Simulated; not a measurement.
## Ta2Si and its competing phases

Theory: DFT PBE, scalar-relativistic, plane waves, PAW. Settings: cutoff 420 eV, Γ-centred meshes spaced at most about 0.3 Å⁻¹, and about 0.25 Å⁻¹ or finer for metals (2π included), Gaussian smearing. No spin polarisation.

Formation energies are uncorrected and refer to the elements' standard structures at the same level.

These are static total energies at zero pressure. These runs have no spin–orbit coupling, which can matter for Ta.

The competitors are the elements and 4 reference phases of this chemical system (from databases or known types: Ta2Si, Ta3Si, Ta5Si3, TaSi2), relaxed at the same level; other known phases may be missing.

The candidate was reached from: ReB2 type (P6_3/mmc).

```cif
data_structure
_symmetry_space_group_name_H-M 'P 1'
_symmetry_Int_Tables_number 1
_cell_length_a 2.9566
_cell_length_b 2.9566
_cell_length_c 13.4202
_cell_angle_alpha 90.000
_cell_angle_beta 90.000
_cell_angle_gamma 120.000
_cell_volume 101.59
loop_
_atom_site_label
_atom_site_type_symbol
_atom_site_fract_x
_atom_site_fract_y
_atom_site_fract_z
_atom_site_occupancy
Ta1 Ta 0.33333 0.66667 0.59291 1
Ta2 Ta 0.66667 0.33333 0.09291 1
Ta3 Ta 0.33333 0.66667 0.90709 1
Ta4 Ta 0.66667 0.33333 0.40709 1
Si1 Si 0.33333 0.66667 0.25000 1
Si2 Si 0.66667 0.33333 0.75000 1
```

Task: Is it stable, and against what?

Result: Not the lowest form: another structure of the same formula lies lower. Its formation energy is -0.114 eV/atom. The lowest competing phase at this composition is this:

| phase | space group | source | share of atoms | ΔE_f (eV/atom) |
| --- | --- | --- | --- | --- |
| Ta2Si | I4/mcm (No. 140) | Materials Project | 1.0000 | -0.562 |

The candidate lies 0.45 eV/atom above this phase. The candidate matches no cell in the subsets of the Crystallography Open Database and the Materials Project at hand. The margin is far too high for a likely synthesis. It has the anti-2H molybdenite type.
